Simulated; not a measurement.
This cell of CaTiO₃ (cubic perovskite) is off equilibrium:

```xyz
5
Lattice="3.8824 0.0000 0.0000 0.0000 3.8824 0.0000 0.0000 0.0000 3.8824" Properties=species:S:1:pos:R:3 pbc="T T T"
Ca     0.0000     0.0000     0.0000
Ti     1.9412     1.9412     1.9412
O      0.0000     1.9412     1.9412
O      1.9412     1.9412     0.0000
O      1.9412     0.0000     1.6212
```

Computed with PBE (plane waves to 420 eV, PAW, scalar-relativistic). k mesh 7×7×7 (Γ-centred), Fermi-Dirac smearing 0.05 eV. E stands for the smeared free energy. Compression counts positive. CaTiO3 is run without spin polarisation. CaTiO3 was relaxed with its symmetry unable to fall. The PAW data are the program's earlier set. This is a high-temperature form of CaTiO3.

### Question
Predict the force on every atom, in eV/Å.

### Answer
```
atom     Fx     Fy      Fz
----  -----  -----  ------
Ca1   0.000  0.000   0.346
Ti2   0.000  0.000   0.046
O3    0.000  0.000   0.333
O4    0.000  0.000  -1.784
O5    0.000  0.000   1.059
```

### Question
What is the stress tensor (GPa)?

### Answer
```
   -0.3      0.0      0.0
    0.0     -1.5      0.0
    0.0      0.0      0.6
```
The pressure, a third of the trace, is -0.4 GPa.

### Question
In it atom 5 sits (0.000, 0.000, -0.320) Å away from its relaxed site. What is its energy relative to the relaxed cell?

### Answer
156 meV/cell.

(For displaced atoms, the force is minus the slope of the energy, and its curvature is a force constant, which sets phonon frequencies.)
